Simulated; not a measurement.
**Question.** MoIr in space group Pmma (No. 51; Mo on 2e, Ir on 2f) is relaxed with the unnamed program at the LDA level (PAW). What lattice parameters of the conventional cell result?

**Answer.** a = 4.389 Å, b = 2.731 Å, c = 4.770 Å.

**Question.** Give the free coordinates with the occupied sites.

**Answer.** In one choice of origin and axes:

```csv
atom,site,symmetry,x,y,z
Mo,2e,mm2,0.7500,0.0000,0.1704
Ir,2f,mm2,0.2500,0.5000,0.3255
```

The first step of the workflow began from a Materials Project structure, measured or hypothetical; the Crystallography Open Database files this formula in space group No. 51, but the cells were not matched. Whether it is the stable phase at ambient conditions was not checked. Symmetry was held in the LDA relaxation; of distortions, only those at the zone centre were tested. The run is not spin-polarised. Axis ratios of metals converge slowly with the k-mesh, so a and c are less sure than the volume. Spin–orbit coupling is left out wherever it is not named.

Potentials: the later of the program's two PAW sets.
